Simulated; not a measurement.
RbH:
```xyz
2
Lattice="0.0000 2.9628 2.9628 2.9628 0.0000 2.9628 2.9628 2.9628 0.0000" Properties=species:S:1:pos:R:3 pbc="T T T"
Rb     2.9628     2.9628     2.9628
H      0.0000     0.0000     0.0000
```

Relaxed with PBEsol. Special points in fractions of this cell's reciprocal vectors: Γ (0.000, 0.000, 0.000); X (0.500, 0.000, 0.500); U (0.625, 0.250, 0.625); K (0.375, 0.375, 0.750); L (0.500, 0.500, 0.500); W (0.500, 0.250, 0.750).

Task: List the band energies nearest the valence-band maximum at these points for DFT-PBEsol with PAW potentials.

Result: In eV from the valence-band maximum; about four levels below and three above (degenerate sets whole), none deeper than 8.9 eV; points with the same levels are listed once.

```json
[
 {"k": "Γ", "below": "-2.05", "above": "6.79 6.79 6.79"},
 {"k": "X", "below": "-0.87", "above": "4.35 5.41 9.05 9.05"},
 {"k": "U", "below": "-0.52", "above": "4.25 5.10 7.52"},
 {"k": "L", "below": "0.00", "above": "2.69 6.16 6.16"},
 {"k": "W", "below": "-0.49", "above": "4.82 4.82 6.16"}
]
```

Space group Fm-3m (rock salt). The first step of the workflow began from a Materials Project structure, measured or hypothetical; the Crystallography Open Database files this formula in space group No. 225, but the cells were not matched. Its standing as an ambient phase is unchecked. The PBEsol relaxation kept the symmetry of its start; whether a distortion lowers the energy is not shown. Scalar-relativistic: spin–orbit coupling is off unless named, which matters more the heavier the elements.

Potentials: the later of the program's two PAW sets.
